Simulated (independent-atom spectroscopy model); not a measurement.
**X-ray reflectivity of C / Si**

Simulated: specular X-ray reflectivity by Parratt recursion with Névot-Croce roughness and Henke factors; no beam divergence or background; θ is the grazing angle of incidence, not 2θ. Photon energy 6930.3 eV; layers from the top.

| layer | density (g/cm³) | thickness (nm) | roughness of its top (nm) |
| --- | --- | --- | --- |
| C | 1.88 | 1.64 | 0.13 |
| Si | 2.33 | substrate | 0.55 |

(θ (°), log₁₀ R): (0.100, -0.01), (0.150, -0.01), (0.200, -0.03), (0.250, -0.08), (0.300, -0.96), (0.350, -1.43), (0.400, -1.76), (0.450, -2.03), (0.500, -2.26), (0.550, -2.47), (0.600, -2.66), (0.650, -2.83), (0.700, -2.98), (0.750, -3.13), (0.800, -3.27), (0.850, -3.40), (0.900, -3.53), (0.950, -3.65), (1.000, -3.76), (1.050, -3.87), (1.100, -3.97), (1.150, -4.07), (1.200, -4.16), (1.250, -4.25), (1.300, -4.33), (1.350, -4.41), (1.400, -4.48), (1.450, -4.55), (1.500, -4.61), (1.550, -4.67), (1.600, -4.73), (1.650, -4.78), (1.700, -4.83), (1.750, -4.87), (1.800, -4.91), (1.850, -4.95), (1.900, -4.99), (1.950, -5.03), (2.000, -5.06), (2.050, -5.10)

The reflectivity stays below one half from 0.3° on. Away from its ends the grid shows no minima deeper than 0.02 in log₁₀ R, and log₁₀ R is -5.1 at 2.05°.
